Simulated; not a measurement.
An input:

Input:
```yaml
crystal:
  lattice:
    - [2.8459834966, 0.0, 0.0]
    - [-1.4229917483, 2.4646940068, 0.0]
    - [0.0, 0.0, 38.0]
  periodic: [true, true, false]
  atoms:
    - { symbol: F, position: [0.3333333333, 0.6666666667, 0.4216722243] }
    - { symbol: Ta, position: [0.6666666667, 0.3333333333, 0.461535818] }
    - { symbol: N, position: [0.0, 0.0, 0.5] }
    - { symbol: Ta, position: [0.3333333333, 0.6666666667, 0.538464182] }
    - { symbol: F, position: [0.6666666667, 0.3333333333, 0.5783277757] }
kpoints:
  mp_grid: { grid: [24, 24, 1] }
hamiltonian:
  xc: r2scan
  dispersion: d4
  pseudopotentials: { kind: paw }
scf:
  occupations: { method: gaussian, width: 0.05 }
relax:
  f_tol: 0.002
  max_steps: 80
  cell: { stress_2d_tol: 0.01 }
output:
  eigenvalues: true
```

### Question
How many symmetry operations and irreducible k-points will the run report?

### Answer
12 operations, 61 of 576 k-points.

### Question
With a cutoff of 500 eV, how many plane waves at Γ?

### Answer
6739.

It took very roughly 9 core-minutes on shared server cores.

Space group P-3m1 (M2XT2 MXene (fcc sites)-type). The layer was typed in or built on a layer type; whether it exists free-standing was not checked. Symmetry was held in the r²SCAN+D4 relaxation; its stability against distortions is not shown here. The run is not spin-polarised. Scalar-relativistic: spin–orbit coupling is off unless named, which matters more the heavier the elements.

Potentials: the later of the program's two PAW sets.

The program is a plane-wave DFT code.
